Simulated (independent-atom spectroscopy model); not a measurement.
X-ray fluorescence of Ho₄C₇

Material: Ho₄C₇, density 7.952 g/cm³ (from a DFT-relaxed cell). Simulated primary fluorescence of a thick homogeneous sample (Sherman equation, xraylib cascade cross sections); no secondary enhancement or detector response. Only a fixed set of main lines is modelled (Kα, Kβ; from Sc Lℓ, Lη, Lα, Lβ1-4,6,15, Lγ1-3; from Gd Mα and Mβ, which are rough), and Siegbahn partners within 80 eV are merged at their weighted mean. Lines under 1 keV or 0.3 % are left out.

Conditions: 20.216 keV photons, incidence 30°, take-off 60° from the surface.

```
energy (keV)  assignment  relative intensity  depth (μm)
       1.348    Ho Mα1,2                 2.0        0.73
       5.943       Ho Lℓ                 3.4         3.5
       6.716    Ho Lα1,2               100.0         4.3
       6.790       Ho Lη                 1.7         4.4
       7.471      Ho Lβ4                16.8         5.2
       7.526      Ho Lβ1                77.0         5.3
       7.635      Ho Lβ6                 1.2         5.4
       7.653      Ho Lβ3                24.0         5.4
       7.910   Ho Lβ2,15                22.3         5.7
       8.757      Ho Lγ1                 9.0         3.5
       9.072    Ho Lγ2,3                 5.5         2.9
```

The depth is the 1/e sampling depth of each line in this geometry.

No peak is listed for C: its lines are not excited, lie outside the range or fall under the cut.
